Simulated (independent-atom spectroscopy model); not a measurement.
**X-ray reflectivity of Cr / AlN / WS₂ / MgO**

Calculated: specular X-ray reflectivity by Parratt recursion with Névot-Croce roughness and Henke factors; no beam divergence or background; θ is the grazing angle of incidence, not 2θ. Photon energy 8047.8 eV; layers from the top.

| layer | density (g/cm³) | thickness (nm) | roughness of its top (nm) |
| --- | --- | --- | --- |
| Cr | 6.54 | 22.1 | 0.19 |
| AlN | 2.99 | 2.45 | 0.82 |
| WS₂ | 7.26 | 18.7 | 0.62 |
| MgO | 3.58 | substrate | 0.83 |

```tsv
θ (°)	log₁₀ R
0.07	-0.02
0.09	-0.02
0.11	-0.03
0.13	-0.03
0.15	-0.04
0.17	-0.05
0.19	-0.06
0.21	-0.06
0.23	-0.07
0.25	-0.09
0.27	-0.10
0.29	-0.12
0.31	-0.16
0.33	-0.22
0.35	-0.36
0.37	-0.43
0.39	-0.67
0.41	-1.23
0.43	-1.25
0.45	-1.27
0.47	-1.19
0.49	-1.12
0.51	-1.30
0.53	-1.87
0.55	-2.52
0.57	-1.92
0.59	-1.77
0.61	-1.77
0.63	-1.74
0.65	-1.74
0.67	-1.93
0.69	-2.48
0.71	-3.58
0.73	-2.49
0.75	-2.17
0.77	-2.13
0.79	-2.20
0.81	-2.27
0.83	-2.36
0.85	-2.60
0.87	-3.25
0.89	-3.60
0.91	-2.78
0.93	-2.51
0.95	-2.47
0.97	-2.59
0.99	-2.76
1.01	-2.91
1.03	-3.12
1.05	-3.51
```

The reflectivity stays below one half from 0.35° on. Away from its ends the grid shows 4 minima deeper than 0.02 in log₁₀ R, and log₁₀ R is -3.5 at 1.05°.
